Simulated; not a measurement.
Values for one crystal, relaxed and computed with an electronic-structure code at the PBEsol level (PAW); other levels are named.

```yaml
volume_per_atom: 21.10 Å³
band_gap: 0.11 eV (indirect)
smallest_direct_gap_on_the_standard_path: 1.87 eV
Bulk modulus (Birch–Murnaghan fit): 56.0 GPa
hill_bulk_and_shear_moduli: 56.1 and 46.7 GPa
Hole effective mass, band 2 of 3 at the edge: 0.34 along [100], 0.34 along [110], 0.95 along [111] (mₑ)
debye_temperature_from_the_elastic_constants: 571 K
```

### Question
Pick the material that matches.
A. BeSe, zinc blende
B. CuI, zinc blende
C. Mg2Si, fluorite or antifluorite type
D. NiO, nearly rock salt

### Answer
C, Mg2Si, fluorite or antifluorite type

Space group Fm-3m (fluorite or antifluorite type). The cell was relaxed with PBEsol under the symmetry of its start.

Potentials: the later of the program's two PAW sets.
